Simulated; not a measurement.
ZnSiP$_{2}$ (chalcopyrite)

```
CELL_PARAMETERS angstrom
     -2.67663     2.67663     5.22239
      2.67663    -2.67663     5.22239
      2.67663     2.67663    -5.22239
ATOMIC_POSITIONS crystal
  Zn 0.75000 0.25000 0.50000
  Zn 0.00000 0.00000 0.00000
  Si 0.25000 0.75000 0.50000
  Si 0.50000 0.50000 0.00000
  P  0.13953 0.12500 0.51453
  P  0.61047 0.62500 0.48547
  P  0.37500 0.86047 0.98547
  P  0.87500 0.38953 0.01453
```

The volume is varied about the relaxed value V₀ at fixed cell shape. The atoms relax within the cell's symmetry.

The numbers are results of PBEsol (plane waves to 420 eV, PAW, scalar-relativistic), not measurements. k mesh 9×9×9 (Γ-centred), Fermi-Dirac smearing 0.05 eV. E stands for the smeared free energy. With the shape held, the modulus is that of even scaling; a crystal free to change shape is softer. Relaxed ZnSiP2 has the space group of a phase filed in the COD or a table of measured cells, and wasn't matched to it further. ZnSiP2 was relaxed with its symmetry unable to fall. ΔE is measured from the relaxed starting cell.

```json
[
 {"V (Å³/atom)": "15.714", "ΔE (meV/atom)": "189.3"},
 {"V (Å³/atom)": "16.213", "ΔE (meV/atom)": "124.3"},
 {"V (Å³/atom)": "16.712", "ΔE (meV/atom)": "75.4"},
 {"V (Å³/atom)": "17.211", "ΔE (meV/atom)": "40.2"},
 {"V (Å³/atom)": "17.710", "ΔE (meV/atom)": "17.0"},
 {"V (Å³/atom)": "18.209", "ΔE (meV/atom)": "4.0"},
 {"V (Å³/atom)": "18.708", "ΔE (meV/atom)": "0.0"},
 {"V (Å³/atom)": "19.206", "ΔE (meV/atom)": "3.7"},
 {"V (Å³/atom)": "19.705", "ΔE (meV/atom)": "14.0"},
 {"V (Å³/atom)": "20.204", "ΔE (meV/atom)": "30.1"},
 {"V (Å³/atom)": "20.703", "ΔE (meV/atom)": "51.1"},
 {"V (Å³/atom)": "21.202", "ΔE (meV/atom)": "76.5"},
 {"V (Å³/atom)": "21.701", "ΔE (meV/atom)": "105.4"}
]
```

**Question.** What is the fitted pressure derivative B₀′?

**Answer.** 4.4.

**Question.** What bulk modulus at fixed cell shape B₀ follows from a third-order Birch-Murnaghan fit?

**Answer.** 92.4 GPa. Check by three points about V = 18.708 Å³/atom, step 0.499: d²E/dV² ≈ (4.0 − 2·0.0 + 3.7) meV / 0.499² = 0.0309 eV/Å⁶, and V·d²E/dV² × 160.2 = 92.7 GPa.

(Under strain, the slope of the energy per volume gives the stress and its curvature an elastic modulus.)
